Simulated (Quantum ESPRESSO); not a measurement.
Field gradients of S from PBE PAW (JTH datasets; density from pw.x of a modified build of Quantum ESPRESSO, gradients reconstructed from it by a script). The input of pw.x:

```
&CONTROL
  calculation = 'scf'
  prefix = 'x'
  pseudo_dir = './pseudo'
  outdir = './out'
  tprnfor = .true.
/
&SYSTEM
  ibrav = 0
  nat = 9
  ntyp = 1
  ecutwfc = 40
  ecutrho = 160
  occupations = 'fixed'
  nbnd = 31
/
&ELECTRONS
  conv_thr = 1e-11
/
ATOMIC_SPECIES
S 32.060 S.GGA_PBE-JTH.UPF
CELL_PARAMETERS angstrom
    7.848370087339     0.000000000000     0.000000000000
   -3.924185043669     6.796887873937     0.000000000000
    0.000000000000     0.000000000000     4.371850000000
ATOMIC_POSITIONS crystal
S      0.107470000000     0.107470000000     0.500000000000
S      0.892530000000     0.000000000000     0.166666666667
S     -0.000000000000     0.892530000000     0.833333333333
S      0.449710000000     0.689790000000     0.733590000000
S      0.310210000000     0.759920000000     0.400256666667
S      0.240080000000     0.550290000000     0.066923333333
S      0.689790000000     0.449710000000     0.266410000000
S      0.759920000000     0.310210000000     0.599743333333
S      0.550290000000     0.240080000000     0.933076666667
K_POINTS automatic
4 4 5 0 0 0
```
The cell comes from the Materials Project (a computed structure). It is S in P3₂21; whether this form has been observed was not checked. Stability against distortions was not tested. Forces on the atoms reach 0.24 eV/Å at this level.

Vzz is the sum of three terms, each taken along its main axis: the smooth valence density, the ions (nucleus and frozen core) with the augmentation charges of all other spheres, and the all-electron minus smooth density in the atom's own sphere. The split hangs on the datasets.  Cores are frozen. Against all-electron runs on small test molecules, this scheme's |Vzz| missed by −3 % on S.

```json
[
 {"site": "S1 (atoms 1, 2, 3)", "smooth valence density": "-0.003", "ions and other spheres": "-0.203", "own sphere": "(withheld)", "Vzz (a.u.)": "(withheld)"},
 {"site": "S2 (atoms 4, 5, 6, 7, 8, 9)", "smooth valence density": "0.004", "ions and other spheres": "-0.210", "own sphere": "(withheld)", "Vzz (a.u.)": "(withheld)"}
]
```

Task: Complete the blanks.

Result: 
- S1 (atoms 1, 2, 3), own sphere: -2.453
- S1 (atoms 1, 2, 3), Vzz (a.u.): -2.659
- S2 (atoms 4, 5, 6, 7, 8, 9), own sphere: -2.460
- S2 (atoms 4, 5, 6, 7, 8, 9), Vzz (a.u.): -2.666
